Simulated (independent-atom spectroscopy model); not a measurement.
X-ray reflectivity of Ta / GaAs

Model calculation of the specular X-ray reflectivity by Parratt recursion with Névot-Croce roughness and Henke factors; no beam divergence or background; θ is the grazing angle of incidence, not 2θ. Photon energy 8047.8 eV; layers from the top.

```
layer  density (g/cm³)  thickness (nm)  roughness of its top (nm)
   Ta            14.52            1.59                       0.53
 GaAs             5.32       substrate                       0.53
```

(θ (°), log₁₀ R): (0.100, -0.02), (0.150, -0.03), (0.200, -0.04), (0.250, -0.06), (0.300, -0.12), (0.350, -0.67), (0.400, -0.94), (0.450, -1.14), (0.500, -1.30), (0.550, -1.43), (0.600, -1.55), (0.650, -1.66), (0.700, -1.77), (0.750, -1.87), (0.800, -1.97), (0.850, -2.06), (0.900, -2.15), (0.950, -2.24), (1.000, -2.33), (1.050, -2.42), (1.100, -2.51), (1.150, -2.61), (1.200, -2.70), (1.250, -2.79), (1.300, -2.88), (1.350, -2.98), (1.400, -3.07), (1.450, -3.17), (1.500, -3.27), (1.550, -3.37), (1.600, -3.47), (1.650, -3.57), (1.700, -3.68), (1.750, -3.79), (1.800, -3.90), (1.850, -4.02), (1.900, -4.13), (1.950, -4.25), (2.000, -4.38), (2.050, -4.51), (2.100, -4.64), (2.150, -4.77), (2.200, -4.92), (2.250, -5.06), (2.300, -5.21), (2.350, -5.37), (2.400, -5.53), (2.450, -5.70), (2.500, -5.88), (2.550, -6.06), (2.600, -6.25), (2.650, -6.44), (2.700, -6.62), (2.750, -6.79), (2.800, -6.93), (2.850, -7.04), (2.900, -7.11), (2.950, -7.15), (3.000, -7.17), (3.050, -7.19)

The reflectivity stays below one half from 0.35° on. Away from its ends the grid shows no minima deeper than 0.02 in log₁₀ R, and log₁₀ R is -7.2 at 3.05°.
